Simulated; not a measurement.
SiO2 in space group Ama2 (No. 40; Si on 8c, O on 4a, O on 8c, O on 4b) under volume change, DFT-PBEsol with PAW potentials, shape and atoms relaxed at each volume.

```csv
V (Å³/atom),E − E(relaxed) (meV/atom),P (GPa),gap on the k-mesh (eV)
13.975,10.1,2.50,5.92
14.436,4.3,1.56,5.84
14.896,1.1,0.73,5.77
15.357,0.0,0.01,5.70
15.818,0.9,-0.66,5.63
16.278,3.6,-1.24,5.57
16.739,8.0,-1.79,5.51
```

Q: What does a third-order Birch–Murnaghan fit give for V₀, B₀ and B′?

A: V₀ = 15.36 Å³/atom, B₀ = 23.3 GPa, B′ = 2.8.

Q: How does the gap respond to pressure near equilibrium?

A: dE_g/d ln V ≈ -2.3 eV, so dE_g/dP = −(dE_g/d ln V)/B₀ ≈ 97 meV/GPa (for the gap sampled on this mesh).

The workflow started from a Materials Project entry (that database holds measured and hypothetical structures alike); the Crystallography Open Database copy checked does not list it. It is not the phase usual at ambient conditions (α-quartz, space group No. 152 or 154 by handedness). The cell was relaxed with PBEsol under the symmetry of its start; whether a distortion lowers the energy is not shown.

Potentials: the later of the program's two PAW sets.
